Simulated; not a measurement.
ZrGe₂P₄:
```yaml
crystal:
  lattice:
    - [3.71232, 0.00000, 0.00000]
    - [-1.85616, 3.21496, 0.00000]
    - [0.00000, 0.00000, 46.00000]
  atoms:
    - { symbol: P, position: [0.33333, 0.66667, 0.39448] }
    - { symbol: Ge, position: [0.66667, 0.33333, 0.41684] }
    - { symbol: P, position: [0.66667, 0.33333, 0.46712] }
    - { symbol: Zr, position: [0.00000, 0.00000, 0.50000] }
    - { symbol: P, position: [0.33333, 0.66667, 0.53288] }
    - { symbol: Ge, position: [0.33333, 0.66667, 0.58316] }
    - { symbol: P, position: [0.66667, 0.33333, 0.60552] }
```
The layer is periodic in x and y and isolated along z.

Relaxed with PBE.

### Question
All from PBE in a plane-wave PAW code, unless another level is named. Give the highest zone-centre frequency.

### Answer
12.69 THz.

### Question
What about the dynamical stability at Γ?

### Answer
no clearly imaginary mode.

Space group P-3m1 (MA2Z4 (octahedral core, outer Z over the far inner Z)-type). The layer was typed in or built on a layer type; whether it exists free-standing was not checked. The cell was relaxed with PBE under the symmetry of its start. No spin polarisation was allowed. As this level gives no gap, phonon frequencies hold no LO–TO term and depend on the k-mesh and smearing (Fermi–Dirac, 0.1 eV here).

Potentials: the later of the program's two PAW sets.
